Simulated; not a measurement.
# Is this Ta3AlN4 stable against decomposition?

Level of theory: DFT PBE, scalar-relativistic, plane waves, PAW. All cells share a 420 eV cutoff and Γ-centred k meshes spaced at most about 0.3 Å⁻¹ (about 0.25 or finer for metals, 2π included). No spin polarisation.

The zero of energy is the elements' standard structures at the same level (N₂ as a molecule); no fitted shifts are applied.

All energies are static (0 K, no zero-point motion). Spin–orbit coupling, which can matter for Ta, is left out.

The competitors are the elements and 11 reference phases of this chemical system (from databases or known types, among them AlN, Ta2Al, Ta2N, Ta3N, Ta3N5, Ta4N3, Ta4N5, Ta5Al3), relaxed at the same level; other known phases may be missing.

The candidate was reached from: Ta and Al ordered on rock salt sites.

```
Ta Al N
1.0
     3.17055   -4.34384    0.00000
     3.17055    4.34384    0.00000
     0.00000    0.00000    2.97817
Ta Al N
3 1 4
Direct
  0.00000 0.00000 0.00000
  0.00000 0.50000 0.50000
  0.50000 0.00000 0.50000
  0.50000 0.50000 0.00000
  0.26674 0.73326 0.00000
  0.73326 0.26674 0.00000
  0.28191 0.28191 0.50000
  0.71809 0.71809 0.50000
```

The lowest competing mixture at this composition:

```tsv
phase	space group	source	share of atoms	ΔE_f (eV/atom)
AlN	P6_3mc (No. 186)	COD	0.2500	-1.368
TaN	P-62m (No. 189)	Materials Project	0.7500	-1.164
```

Question: What are the hull's energy here, the candidate's formation energy and its margin?

Answer: The hull lies at -1.215 eV/atom, the weighted sum of the last column. The candidate has -0.891 eV/atom, which is 0.32 eV/atom above it. The candidate matches no cell in the subsets of the Crystallography Open Database and the Materials Project at hand. A phase this far over the hull is unlikely to be made.
